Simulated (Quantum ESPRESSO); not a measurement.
**Quadrupole interaction in SrI$_{2}$**

```xyz
6
Lattice="7.7186 0.0000 0.0000 0.0000 7.7186 0.0000 0.0000 0.0000 4.9741" Properties=species:S:1:pos:R:3 pbc="T T T"
Sr     0.0000     0.0000     0.0000
Sr     3.8593     3.8593     2.4870
I      2.3303     2.3303     0.0000
I      5.3883     5.3883     0.0000
I      1.5290     6.1896     2.4870
I      6.1896     1.5290     2.4870
```
Geometry: a computed entry of the Materials Project; it was not checked against measured cells. It is SrI2 in P4₂/mnm; whether this form has been observed was not checked. Stability against distortions was not tested.

Computed: field gradients by PBE PAW (JTH datasets; density from pw.x of a modified build of Quantum ESPRESSO, gradients reconstructed from it by a script), 20 Ha, k-mesh 3×3×5 through Γ.

```tsv
site	site symmetry	Vzz (a.u.)	η_Q	∣C_Q∣ (MHz)
Sr (atoms 1, 2)	mmm	-0.112	0.40	8.04 (⁸⁷Sr)
I (atoms 3, 4, 5, 6)	m2m	-1.724	0.50	282 (¹²⁷I)
```

Quadrupole moments taken as inputs (sizes, barn, from the tables of PySCF and pymatgen): ⁸⁷Sr 0.305, ¹²⁷I 0.696.

Principal values are ordered |Vxx| ≤ |Vyy| ≤ |Vzz|, η = (Vxx − Vyy)/Vzz, and C_Q = eQVzz/h is given by its size. Cores are frozen. Sr, I had no test against all-electron runs. Spin–orbit coupling is left out, a limit on I.
